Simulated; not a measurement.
An input:

Input:
```yaml
crystal:
  lattice:
    - [3.506298813, 0.0, 0.0]
    - [0.0, 3.506298813, 0.0]
    - [0.0, 0.0, 3.506298813]
  atoms:
    - { symbol: Si, position: [0.0, 0.0, 0.0] }
    - { symbol: Ni, position: [0.0, 0.5, 0.5] }
    - { symbol: Ni, position: [0.5, 0.0, 0.5] }
    - { symbol: Ni, position: [0.5, 0.5, 0.0] }
kpoints:
  mp_grid: { grid: [12, 12, 12] }
  band_path:
    path:
      - [[0.0, 0.0, 0.0], [0.0, 0.5, 0.0], [0.5, 0.5, 0.0], [0.0, 0.0, 0.0], [0.5, 0.5, 0.5], [0.0, 0.5, 0.0]]  # Γ-X-M-Γ-R-X
      - [[0.5, 0.5, 0.5], [0.5, 0.5, 0.0]]  # R-M
    npoints: 18
basis: { xc_grid: 2 }
hamiltonian:
  xc: pbe
  pseudopotentials: { kind: paw }
scf:
  n_extra_bands: 8
  convergence: { dr2_threshold: 0.0000000001 }
  occupations: { method: gaussian, width: 0.05 }
checkpoint: { write: metal.run }
output:
  forces: true
  stress: true
  eigenvalues: true
  cutoff_correction: 700 eV
  dos:
    e_range: [-15.0, 12.0]
    de: 0.05
    nscf_kmesh: { grid: [18, 18, 18] }
    projected: { site_lists: { cell: [Ni, Si] } }
```

### Question
How many symmetry operations and irreducible k-points will the run report?

### Answer
48 operations, 84 of 1728 k-points.

### Question
With a cutoff of 420 eV, how many plane waves at Γ?

### Answer
847.

It took around 40 core-seconds (rough) on shared server cores.

Space group Pm-3m (Cu3Au type). Symmetry was held in the PBE relaxation. No spin polarisation was allowed.

Potentials: the later of the program's two PAW sets.

The program is a plane-wave DFT code.
